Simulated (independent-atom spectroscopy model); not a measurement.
## X-ray reflectivity of SiO₂ / SrTiO₃

Simulated: specular X-ray reflectivity by Parratt recursion with Névot-Croce roughness and Henke factors; no beam divergence or background; θ is the grazing angle of incidence, not 2θ. Photon energy 6930.3 eV; layers from the top.

| layer | density (g/cm³) | thickness (nm) | roughness of its top (nm) |
| --- | --- | --- | --- |
| SiO₂ | 2.16 | 3.47 | 0.58 |
| SrTiO₃ | 5.12 | substrate | 0.28 |

(θ (°), log₁₀ R): (0.100, -0.01), (0.150, -0.02), (0.200, -0.02), (0.250, -0.04), (0.300, -0.06), (0.350, -0.16), (0.400, -0.88), (0.450, -1.39), (0.500, -1.81), (0.550, -2.18), (0.600, -2.55), (0.650, -2.93), (0.700, -3.33), (0.750, -3.74), (0.800, -4.01), (0.850, -4.00), (0.900, -3.87), (0.950, -3.75), (1.000, -3.67), (1.050, -3.62), (1.100, -3.60), (1.150, -3.60), (1.200, -3.61), (1.250, -3.63), (1.300, -3.67), (1.350, -3.71), (1.400, -3.76), (1.450, -3.83), (1.500, -3.90), (1.550, -3.97), (1.600, -4.06), (1.650, -4.15), (1.700, -4.25), (1.750, -4.36), (1.800, -4.47), (1.850, -4.59), (1.900, -4.72), (1.950, -4.86), (2.000, -4.99), (2.050, -5.13), (2.100, -5.25), (2.150, -5.36), (2.200, -5.44), (2.250, -5.48), (2.300, -5.50), (2.350, -5.50), (2.400, -5.50), (2.450, -5.49), (2.500, -5.48), (2.550, -5.47)

The reflectivity stays below one half from 0.4° on. Away from its ends the grid shows 2 minima deeper than 0.02 in log₁₀ R, and log₁₀ R is -5.5 at 2.55°.
